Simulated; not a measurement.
Given:

MgTiNO:
```cif
data_Mg2N2O2Ti2
_chemical_formula_sum 'Ti2 N2 Mg2 O2'
_space_group_name_H-M_alt 'P4/nmm :1'
_space_group_IT_number 129
_space_group_name_Hall 'P 4ab 2ab -1ab'
_cell_length_a 2.95139
_cell_length_b 2.95139
_cell_length_c 8.61527
_cell_angle_alpha 90.000
_cell_angle_beta 90.000
_cell_angle_gamma 90.000
loop_
_space_group_symop_operation_xyz
  'x, y, z'
  '-y+1/2, x+1/2, z'
  '-x, -y, z'
  'y+1/2, -x+1/2, z'
  'x+1/2, -y+1/2, -z'
  '-y, -x, -z'
  '-x+1/2, y+1/2, -z'
  'y, x, -z'
  '-x+1/2, -y+1/2, -z'
  'y, -x, -z'
  'x+1/2, y+1/2, -z'
  '-y, x, -z'
  '-x, y, z'
  'y+1/2, x+1/2, z'
  'x, -y, z'
  '-y+1/2, -x+1/2, z'
loop_
_atom_site_label
_atom_site_type_symbol
_atom_site_symmetry_multiplicity
_atom_site_Wyckoff_symbol
_atom_site_fract_x
_atom_site_fract_y
_atom_site_fract_z
_atom_site_occupancy
Ti1 Ti 2 c 0.00000 0.50000 0.11540 1
N1 N 2 c 0.50000 0.00000 0.12626 1
Mg1 Mg 2 c 0.50000 0.00000 0.37635 1
O1 O 2 c 0.00000 0.50000 0.37717 1
```

This is the PBEsol-relaxed structure.

All from PBEsol (plane waves, PAW), unless another level is named. Give the bulk modulus (Birch–Murnaghan fit).

206 GPa.

Predict the highest zone-centre frequency.

585 cm⁻¹.

The start of the workflow was typed in or built on a structure type; neither database checked (COD, Materials Project) lists it. Whether it is the stable phase at ambient conditions was not checked. The cell was relaxed with PBEsol under the symmetry of its start; whether a distortion lowers the energy is not shown. The workflow began spin-polarised and lost its moments. The compound may be a true metal, but semilocal functionals without U, or a wrong spin order, can also close a gap. As this level gives no gap, phonon frequencies hold no LO–TO term and depend on the k-mesh and smearing (Fermi–Dirac, 0.1 eV here).

Potentials: the earlier of the program's two PAW sets. The files were generated under PBE; for other functionals the program regenerates the frozen cores, and for LDA and PBEsol the local potential too.
